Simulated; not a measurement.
**PaSi2 (fluorite structure)**

Computed with an electronic-structure code (plane waves, PAW, 420 eV cutoff): PBEsol, scalar-relativistic, collinear spin, 8×8×8 k-mesh, Gaussian smearing of 0.05 eV; PAW files: the program's generated set soft_2.

```cif
data_structure
_symmetry_space_group_name_H-M 'Fm-3m'
_symmetry_Int_Tables_number 225
_cell_length_a 6.4591
_cell_length_b 6.4591
_cell_length_c 6.4591
_cell_angle_alpha 90.000
_cell_angle_beta 90.000
_cell_angle_gamma 90.000
_cell_volume 269.47
loop_
_atom_site_label
_atom_site_type_symbol
_atom_site_symmetry_multiplicity
_atom_site_Wyckoff_symbol
_atom_site_fract_x
_atom_site_fract_y
_atom_site_fract_z
_atom_site_occupancy
Pa1 Pa 4 a 0.00000 0.00000 0.00000 1
Si1 Si 8 c 0.25000 0.75000 0.75000 1
```

This is a trial structure made by placing the elements on a prototype's sites, so it needn't be the stable form.

Magnetic state: non-magnetic, site spin moments none.

The cell above was scaled in volume, its shape and atoms being fixed by the lattice's symmetry. Energies are counted from the cell above.

```json
{"V (Å³/atom)": "21.558", "ΔE (meV/atom)": "10.43", "P from the stress (GPa)": "3.83"}
{"V (Å³/atom)": "22.007", "ΔE (meV/atom)": "2.52", "P from the stress (GPa)": "1.82"}
{"V (Å³/atom)": "22.456", "ΔE (meV/atom)": "0.00", "P from the stress (GPa)": "0.00"}
{"V (Å³/atom)": "22.905", "ΔE (meV/atom)": "2.36", "P from the stress (GPa)": "-1.64"}
{"V (Å³/atom)": "23.354", "ΔE (meV/atom)": "9.08", "P from the stress (GPa)": "-3.11"}
```

Question: Do the energies and the pressures agree? Compare −ΔE/ΔV between neighbouring points (1 meV/Å³ = 0.1602 GPa) with the mean of their pressures.

Answer: 
```csv
interval (Å³/atom),−ΔE/ΔV (GPa),mean P (GPa)
21.56 to 22.01,2.8,2.8
22.01 to 22.46,0.9,0.9
22.46 to 22.91,-0.8,-0.8
22.91 to 23.35,-2.4,-2.4
```
They differ by 0.02 GPa at most.

Question: What do the two routes give for V0, B0 and B0′?

Answer: A third-order Birch–Murnaghan fit of the energies: V0 = 22.46 Å³/atom, B0 = 87 GPa, B0′ = 4.3. A polynomial of P in ln V, with B = −dP/d ln V at P = 0: V0 = 22.46 Å³/atom, B0 = 86 GPa, B0′ = 4.2.

B0·V0 = 86.6 GPa × 22.46 Å³ = 12.14 eV/atom sets the scale: near the minimum ΔE ≈ ½ B0 V0 x², with x = V/V0 − 1, and a pressure of 0.9 GPa squeezes the volume by about 1 %. At the ends of the curve: x = −4.0 % predicts 9.7 meV/atom and the run gives 10.4; x = +4.0 % predicts 9.7 meV/atom and the run gives 9.1. The curve is steeper than the parabola on the compressed side and flatter on the expanded side: the bulk modulus rises with pressure.

Spin–orbit coupling, which matters for such heavy elements, is left out. The starting moments died out; a magnetic state reached from other starts isn't excluded. The run is a metal.

Time and hardware: 5 of the runs behind this (inputs of 3 atoms) needed 4.7 to 10 s of wall time each (median 5.2 s), on 4 threads (processor not recorded). Launch command: `dft run input.yaml --threads 4 --pin off --max-ram 4096MiB --backend cpu --events-out ev --progress --plain --runs-dir out`. The program was a development build.
